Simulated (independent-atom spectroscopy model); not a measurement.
**CuBiPbS₃: electron backscattering and penetration**

Material: CuBiPbS₃, density 7.006 g/cm³ (from a DFT-relaxed cell). Monte Carlo simulation with 6000 electron tracks, free-atom Dirac elastic cross sections and the Joy-Luo stopping power; no straggling, secondaries or channelling.

Input settings:

```yaml
task: "sem"
elements: ["Cu", "Bi", "Pb", "S"]
counts: [1, 1, 1, 3]
density: 7.006   # g/cm^3
beam_energy: [2, 20, 30]   # keV
tilt: 70   # deg
```

Beam tilt 70° from the normal.

| beam (keV) | backscatter coefficient | mean exit energy / beam energy | depth holding 99 % of tracks (nm) | median deposition depth (nm) | radius holding 90 % of exits (nm) |
| --- | --- | --- | --- | --- | --- |
| 2 | 0.60 | 0.77 | 41 | 7.9 | 25 |
| 20 | 0.66 | 0.85 | 1200 | 300 | 660 |
| 30 | 0.66 | 0.85 | 2300 | 590 | 1300 |

Run: 1.1 s of CPU time on 1 thread of Intel(R) Xeon(R) Processor @ 2.60GHz (shared host), peak memory 0.87 GiB.
